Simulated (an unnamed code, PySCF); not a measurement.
What different calculations give for I2Sb (SMILES [I][Sb][I], multiplicity 2)

**Molecular properties.** Dipole moment: 1.78 D (B3LYP/def2-TZVPD, PySCF) [1]. Dipole moment: 1.57 D (PBE/def2-TZVPD, PySCF) [1]. Dipole moment: 1.78 D (PBE0/def2-TZVPD, PySCF) [1]. Mean static polarisability: 125 bohr³ (B3LYP/def2-TZVPD, PySCF) [1]. Mean static polarisability: 128 bohr³ (PBE/def2-TZVPD, PySCF) [1]. Mean static polarisability: 123 bohr³ (PBE0/def2-TZVPD, PySCF) [1]. Atomisation energy: 108.9 kcal/mol (CCSD(T)/CBS(def2-TZVPP,def2-QZVPP) + [CCSDT(Q) - CCSD(T)]/def2-SVP, the unnamed code) [2].

[1] gas phase, geometry B3LYP-D3(BJ)/def2-SVP. [2] electronic, to ground-state atoms. No spin-orbit coupling.

Each value carries the errors of the level beside it; levels differ from row to row.
